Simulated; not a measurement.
# Ta₂Ti and its competing phases

Method: DFT PBE, scalar-relativistic, plane waves, PAW. All cells share a 420 eV cutoff and Γ-centred k meshes spaced at most about 0.3 Å⁻¹ (about 0.25 or finer for metals, 2π included). Spin is collinear.

Energies over the elements count from the elements' standard structures at the same level, with no fitted energy shifts.

All energies are static (0 K, no zero-point motion). These runs have no spin–orbit coupling, which can matter for Ta. The magnetic state reached may not be the lowest.

The competitors are the elements and 2 reference phases of this chemical system (from databases or known types: TaTi, TaTi3), relaxed at the same level; other known phases may be missing.

The candidate was reached from: ErHg2 type (P6/mmm).

```
CELL_PARAMETERS angstrom
4.79793 0.00000 0.00000
-2.39897 4.15513 0.00000
0.00000 0.00000 2.76188
ATOMIC_POSITIONS crystal
Ta 0.33333 0.66667 0.50000
Ta 0.66667 0.33333 0.50000
Ti 0.00000 0.00000 0.00000
```

Problem. Into what would it decompose?

Solution. Its formation energy is 0.197 eV/atom. The lowest competing mixture at this composition is this:

```
phase  space group   source  share of atoms  ΔE_f (eV/atom)
   Ta            -  element          0.6667         -0.0011
   Ti            -  element          0.3333         -0.0055
```

The lowest database cells of Ta (-0.0011) and Ti (-0.0055) lie slightly below the reference, hence the non-zero entries.

The mixture lies at -0.003 eV/atom, and the candidate lies 0.20 eV/atom above it (199 meV/atom from unrounded values). The candidate matches no cell in the subsets of the Crystallography Open Database and the Materials Project at hand. A phase this far over the hull is unlikely to be made. It carries parallel moments up to 0.5 μB.
